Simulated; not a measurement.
A starting guess for Ge₂BN:

```yaml
crystal:
  lattice:
    - [1.62160, 0.93623, 5.29940]
    - [-1.62160, 0.93623, 5.29940]
    - [0.00000, -1.87246, 5.29940]
  atoms:
    - { symbol: B, position: [0.00000, 0.00000, 0.00000] }
    - { symbol: N, position: [0.87500, 0.87500, 0.87500] }
    - { symbol: Ge, position: [0.50000, 0.50000, 0.50000] }
    - { symbol: Ge, position: [0.37497, 0.37497, 0.37497] }
```

Task: What pressure and largest force component does DFT-r²SCAN+D4 with PAW potentials find here?

Result: 21.1 GPa and 8.98 eV/Å.

Task: Cell and atoms are relaxed under the start's symmetry. What changes?

Result: The volume grows by 9.1 % and the energy changes by -499 meV/atom; space group R3m. Structure at the end of this first relaxation, on a coarse k-mesh:
```yaml
crystal:
  lattice:
    - [1.66756, 0.96276, 5.46540]
    - [-1.66756, 0.96276, 5.46540]
    - [0.00000, -1.92553, 5.46540]
  atoms:
    - { symbol: B, position: [0.98708, 0.98708, 0.98708] }
    - { symbol: N, position: [0.89024, 0.89024, 0.89024] }
    - { symbol: Ge, position: [0.51060, 0.51060, 0.51060] }
    - { symbol: Ge, position: [0.36205, 0.36205, 0.36205] }
```

The start of the workflow was typed in or built on a structure type; neither database checked (COD, Materials Project) lists it. Its standing as an ambient phase is unchecked. Symmetry was held in the r²SCAN+D4 relaxation; whether a distortion lowers the energy is not shown. Its formation energy is positive at this level, so the cell may be metastable or incomplete.

Potentials: the earlier of the program's two PAW sets. The files were generated under PBE; for other functionals the program regenerates the frozen cores, and for LDA and PBEsol the local potential too.
